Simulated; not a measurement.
ZrH₂:
```cif
data_H4Zr2
_chemical_formula_sum 'H4 Zr2'
_space_group_name_H-M_alt 'I4/mmm'
_space_group_IT_number 139
_space_group_name_Hall '-I 4 2'
_cell_length_a 3.53464
_cell_length_b 3.53464
_cell_length_c 4.41736
_cell_angle_alpha 90.000
_cell_angle_beta 90.000
_cell_angle_gamma 90.000
loop_
_atom_site_label
_atom_site_type_symbol
_atom_site_symmetry_multiplicity
_atom_site_Wyckoff_symbol
_atom_site_fract_x
_atom_site_fract_y
_atom_site_fract_z
_atom_site_occupancy
H1 H 4 d 0.00000 0.50000 0.25000 1
Zr1 Zr 2 a 0.00000 0.00000 0.00000 1
```
(The calculation used a cell of 3 atoms; values per cell refer to that cell.)

Relaxed at zero pressure with the unnamed program at the PBE level (PAW).

Problem. The volume is raised by 6 % and shape and atoms relax at that volume. What pressure results, and how do the axes share the change?

Solution. -6.8 GPa; a 1.5 %, b 1.5 %, c 2.8 %; the energy rises by 12 meV/atom.

Problem. Give the new structure.

Solution. 
Space group I4/mmm (No. 139); a = 3.5891 Å, b = 3.5891 Å, c = 4.5413 Å, α = 90.00°, β = 90.00°, γ = 90.00°

| atom | site | symmetry | x | y | z |
|---|---|---|---|---|---|
| H | 4d | -4m2 | 0.0000 | 0.5000 | 0.2500 |
| Zr | 2a | 4/mmm | 0.0000 | 0.0000 | 0.0000 |

The phase is kept; no other phase was compared at this pressure.

The workflow started from an entry of the Crystallography Open Database (COD). Its standing as an ambient phase is unchecked. The cell was relaxed with PBE under the symmetry of its start; its stability against distortions is not shown here. The run is not spin-polarised.

Potentials: the later of the program's two PAW sets.
